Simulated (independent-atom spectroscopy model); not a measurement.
Calculated for a thin film: kinematic factor at the mean atomic weight, Rutherford cross section in the laboratory frame with L'Ecuyer screening, area = atoms × cross section. Energy loss, isotope splitting and nuclear resonances are left out, resolution is ideal, and atoms about as light as the ion give no peak. Conditions: 0.2 MeV ¹H ions, scattering angle 170°.

Problem. Which composition gives this spectrum?

```csv
energy (keV),relative intensity
173.4,9.5
186.8,100.0
195.0,64.4
```

In this model the signal per atom, relative to the largest, is 0.0490 for the peak at 173.4, 0.194 for the peak at 186.8, 1.00 for the peak at 195.0.

A. Tb₃Si₂Ni
B. TbSi₃Ni₈
C. Tb₃Si₃Ni
D. Tb₂Si₅Ni₃

Solution. B. Assignments: 173.4 Si, 186.8 Ni, 195.0 Tb. Intensity over signal per atom gives Si 9.5/0.0490 ≈ 190, Ni 100.0/0.194 ≈ 520, Tb 64.4/1.00 ≈ 64, in the ratio 3 : 8 : 1.
